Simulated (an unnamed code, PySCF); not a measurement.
## Data sheet of HZn+ (SMILES [ZnH+])

**Molecular properties.** Highest occupied level: -18.08 eV (CAM-B3LYP/def2-TZVPD, PySCF) [1]. Highest occupied level: -18.06 eV (CAM-B3LYP/def2-TZVPD, PySCF) [2]. Highest occupied level: -15.65 eV (PBE/def2-TZVPD, PySCF) [2]. Highest occupied level: -16.58 eV (PBE0/def2-TZVPD, PySCF) [1]. Highest occupied level: -18.99 eV (ωB97X/def2-TZVPD, PySCF) [2]. Mean static polarisability: 17.8 bohr³ (CAM-B3LYP/def2-TZVPD, PySCF) [1]. Mean static polarisability: 17.9 bohr³ (CAM-B3LYP/def2-TZVPD, PySCF) [2]. Mean static polarisability: 18.1 bohr³ (PBE/def2-TZVPD, PySCF) [2]. Mean static polarisability: 17.9 bohr³ (PBE0/def2-TZVPD, PySCF) [1]. Mean static polarisability: 18.1 bohr³ (ωB97X/def2-TZVPD, PySCF) [2]. Orbital gap: 8.73 eV (CAM-B3LYP/def2-TZVPD, PySCF) [1]. Orbital gap: 8.71 eV (CAM-B3LYP/def2-TZVPD, PySCF) [2]. Orbital gap: 4.41 eV (PBE/def2-TZVPD, PySCF) [2]. Orbital gap: 6.39 eV (PBE0/def2-TZVPD, PySCF) [1]. Orbital gap: 10.95 eV (ωB97X/def2-TZVPD, PySCF) [2]. Vertical electron affinity (to the doublet; negative means unbound): 7.77 eV (CCSD(T)/CBS(def2-TZVPPD,def2-QZVPPD), the unnamed code) [3]. Vertical ionisation energy (to the doublet): 19.42 eV (CCSD(T)/CBS(def2-TZVPPD,def2-QZVPPD), the unnamed code) [3].

[1] gas phase, geometry PBE0-D3(BJ)/def2-TZVPD. [2] gas phase, geometry PBE-D3(BJ)/def2-TZVPD. [3] geometry B3LYP-D3(BJ)/def2-TZVP (unnamed code). Frozen core, no spin-orbit coupling.

Each value carries the errors of the level beside it; levels differ from row to row.
